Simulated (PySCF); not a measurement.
## CH3Si (SMILES [CH]=[SiH2], multiplicity 2): values from several kinds of calculation

| quantity | value | level | conditions |
|---|---|---|---|
| dipole moment | 0.69 D | PBE/def2-TZVPD, PySCF | [1] |
| dipole moment | 0.67 D | PBE/def2-TZVPD, PySCF | [2] |
| dipole moment | 0.74 D | PBE0/def2-TZVPD, PySCF | [2] |
| dipole moment | 0.76 D | PBE0/def2-TZVPD, PySCF | [1] |
| dipole moment | 0.90 D | ωB97X/def2-TZVPD, PySCF | [1] |
| mean static polarisability | 46.7 bohr³ | PBE/def2-TZVPD, PySCF | [1] |
| mean static polarisability | 46.5 bohr³ | PBE/def2-TZVPD, PySCF | [2] |
| mean static polarisability | 45.6 bohr³ | PBE0/def2-TZVPD, PySCF | [1] |
| mean static polarisability | 45.4 bohr³ | PBE0/def2-TZVPD, PySCF | [2] |
| mean static polarisability | 45.5 bohr³ | ωB97X/def2-TZVPD, PySCF | [1] |

[1] gas phase, geometry PBE0-D3(BJ)/def2-TZVP. [2] gas phase, geometry ωB97X-D3(BJ)/def2-TZVP.

Each value carries the errors of the level beside it; levels differ from row to row.
